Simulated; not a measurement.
All numbers below come from DFT PBE, scalar-relativistic, plane waves, PAW. Settings: cutoff 420 eV, Γ-centred meshes spaced at most about 0.3 Å⁻¹, and about 0.25 Å⁻¹ or finer for metals (2π included), Gaussian smearing. Spin is collinear in cells that carry moments; the others ran without spin or lost their moments.

All energies are static (0 K, no zero-point motion).

**Question.** Order these relaxed structures of Zn2O3 by energy, lowest first, with the energy over the lowest of them.
A. (parallel moments up to 0.6 μB) Space group P-3m1 (No. 164), trigonal, a = 3.152 Å, c = 6.544 Å. Around Zn lie 3 O at 1.96 Å and 3 O at 2.27 Å; O on a site of symmetry -3m is surrounded by 6 Zn at 2.27 Å; O on a site of symmetry 3m is surrounded by 3 Zn at 1.96 Å.
B. (parallel moments up to 0.2 μB) Space group Pm-3m (No. 221), cubic, a = 3.813 Å. Around Zn on its first site lie 12 O at 2.70 Å (long against covalent radii, as for large ions); Zn on its second site has 6 O at 1.91 Å; O is surrounded by 2 Zn at 1.91 Å, 4 Zn at 2.70 Å and 8 O at 2.70 Å.
C. (no moments) Space group R-3m (No. 166), trigonal, a = 3.164 Å, c = 18.009 Å. Zn is surrounded by 6 O at 2.09–2.21 Å; O on a site of symmetry -3m has 6 Zn at 2.21 Å; O on a site of symmetry 3m has 1 O at 1.49 Å and 3 Zn at 2.09 Å.

**Answer.** C (0 meV/atom), A (241 meV/atom), B (722 meV/atom). Counting O atoms around Zn (those within 1.25 times the shortest such distance or 1.15 times the sum of covalent radii; a plus sign parts nearer from farther groups; the shortest distance is added where it exceeds 1.18 times the sum of covalent radii; a slash parts the counts of unlike sites): C has Zn 6; A has Zn 3+3; B has Zn 6/12 from 2.7 Å. C holds O–O pairs (shortest 1.49 Å, as in peroxide) (bonds between like non-metal atoms; other contacts aren't counted). All come from invented guesses.

Weakly bound directions are ill-defined at this level, which has no dispersion term (P-3m1), and this can change margins and order among such cells. Another magnetic order may lie lower. Cells relaxed within their symmetry can be saddle points. Some types were kept out of the candidates beforehand, so the set may lack a known form.
